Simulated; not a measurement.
Ca$_{2}$H$_{6}$Os in space group Fm-3m (No. 225; Ca on 8c, H on 24e, Os on 4a) at seven volumes, r²SCAN (plane waves, PAW), atoms relaxed at each in a fixed cubic cell. One row is withheld.

| V (Å³/atom) | P (GPa) |
|---|---|
| 9.485 | ? |
| 9.798 | 4.40 |
| 10.111 | 2.05 |
| 10.423 | 0.02 |
| 10.736 | -1.76 |
| 11.049 | -3.30 |
| 11.361 | -4.62 |

Problem. Fit the shown pressures and predict the withheld one.

Solution. P = (3/2)B₀(x^(7/2) − x^(5/2))[1 + (3/4)(B′ − 4)(x − 1)] with x = (V₀/V)^(2/3). Least squares on the six rows gives V₀ = 10.425 Å³/atom, B₀ = 63.2 GPa, B′ = 3.73. At V = 9.485, x = 1.0650 and P = 7.12 GPa. The run itself gave 7.14 GPa.

The first step of the workflow began from a Materials Project structure, measured or hypothetical; the Crystallography Open Database copy checked does not list it. Whether it is the stable phase at ambient conditions was not checked. The r²SCAN relaxation kept the symmetry of its start; its stability against distortions is not shown here. The run is not spin-polarised. Spin–orbit coupling is left out wherever it is not named.

Potentials: the later of the program's two PAW sets.
